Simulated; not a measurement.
# How far is this Sn4Te from the hull?

Level of theory: DFT PBE, scalar-relativistic, plane waves, PAW. Settings: cutoff 420 eV, Γ-centred meshes spaced at most about 0.3 Å⁻¹, and about 0.25 Å⁻¹ or finer for metals (2π included), Gaussian smearing. No spin polarisation.

The zero of energy is the elements' standard structures at the same level; no fitted shifts are applied. The references include grey tin.

Temperature and zero-point effects are left out. These runs have no spin–orbit coupling, which can matter for Te. The reference form of Te is held partly by dispersion forces, which this level lacks.

The competitors are the elements and 3 reference phases of this chemical system (from databases or known types: Sn3Te, SnTe, SnTe3), relaxed at the same level; other known phases may be missing.

The candidate was reached from: random cell.

```xyz
5
Lattice="3.7979 2.1927 4.2270 -3.7979 2.1927 4.2270 0.0000 -4.3855 4.2270" Properties=species:S:1:pos:R:3 pbc="T T T"
Sn    0.0000    0.0000    7.1337
Sn    2.1767   -1.2567    5.4436
Sn    0.0000    2.5134    5.4436
Sn   -2.1767   -1.2567    5.4436
Te    0.0000    0.0000   11.9487
```

The lowest competing mixture at this composition:

| phase | space group | source | share of atoms | ΔE_f (eV/atom) |
| --- | --- | --- | --- | --- |
| Sn | - | element | 0.6000 | 0.000 |
| SnTe | Fm-3m (No. 225) | Materials Project | 0.4000 | -0.288 |

**Question.** What are the hull's energy here, the candidate's formation energy and its margin?

**Answer.** The hull lies at -0.115 eV/atom, the weighted sum of the last column. The candidate has 0.234 eV/atom, which is 0.35 eV/atom above it. The candidate matches no cell in the subsets of the Crystallography Open Database and the Materials Project at hand. A phase this far over the hull is unlikely to be made.
